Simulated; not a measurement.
Tb2CI:
```xyz
8
Lattice="3.7843 0.0000 0.0000 -1.8922 3.2773 0.0000 0.0000 0.0000 14.7688" Properties=species:S:1:pos:R:3 pbc="T T T"
Tb     1.8922     1.0924     1.2506
Tb     0.0000     2.1849    13.5182
Tb     0.0000     2.1849     8.6350
Tb     1.8922     1.0924     6.1338
C      0.0000     0.0000     7.3844
C      0.0000     0.0000     0.0000
I      1.8922     1.0924    11.0766
I      0.0000     2.1849     3.6922
```
The run started spin-polarised and ended ferromagnetic.

Relaxed with r²SCAN. Special points in fractions of this cell's reciprocal vectors: Γ (0.000, 0.000, 0.000); M (0.500, 0.000, 0.000); K (0.333, 0.333, 0.000); A (0.000, 0.000, 0.500); L (0.500, 0.000, 0.500); H (0.333, 0.333, 0.500).

Q: List the band energies nearest the Fermi level at these points for r²SCAN (plane waves, PAW).

A: In eV from the Fermi level; about four levels below and three above (degenerate sets whole), none deeper than 8.9 eV; points with the same levels are listed once.

| k | below | above |
|---|---|---|
| Γ ↑ | -2.38 -2.38 -1.86 -1.86 | 0.70 1.05 1.05 |
| M ↑ | -1.77 -1.73 -1.35 -1.09 | 1.06 1.60 1.72 |
| K ↑ | -2.58 -2.58 -1.91 -1.72 -0.35 | 0.47 0.47 1.08 |
| A ↑ | -2.10 -2.10 -2.10 -2.10 | 1.11 1.11 1.11 1.11 |
| L ↑ | -1.80 -1.80 -1.22 -1.22 | 1.46 1.46 1.71 1.71 |
| H ↑ | -2.58 -2.58 -1.83 -1.83 | 0.14 0.14 0.46 0.46 |
| Γ ↓ | -1.07 -0.98 -0.95 -0.10 | 0.11 0.34 0.35 0.35 |
| M ↓ | -0.87 -0.86 -0.38 -0.08 | 0.28 0.30 0.31 |
| K ↓ | -0.90 -0.90 -0.89 -0.89 | 0.22 0.31 0.31 |
| A ↓ | -1.07 -1.07 -0.97 -0.97 | 0.03 0.03 0.35 0.35 |
| L ↓ | -0.87 -0.87 -0.23 -0.23 | 0.31 0.31 0.31 0.31 |
| H ↓ | -0.89 -0.89 -0.89 -0.89 | 0.31 0.31 0.31 0.31 |

Space group P6_3/mmc. The first step of the workflow began from a Materials Project structure, measured or hypothetical; the Crystallography Open Database copy checked does not list it. Whether it is the stable phase at ambient conditions was not checked. The cell was relaxed with r²SCAN under the symmetry of its start; whether a distortion lowers the energy is not shown. Spin order of the final state: ferromagnetic, chosen from 4 collinear starts compared on coarse meshes (ties went to the first, and starts can fall back to one state), not a proven ground state. The 4f shell is in the valence, and the state reached may lie above the lowest one. Other orbital occupations within this spin state were not tried. No Hubbard U is applied. The compound may be a true metal, but semilocal functionals without U, or a wrong spin order, can also close a gap. Scalar-relativistic: spin–orbit coupling is off unless named, which matters more the heavier the elements.

Potentials: the later of the program's two PAW sets.
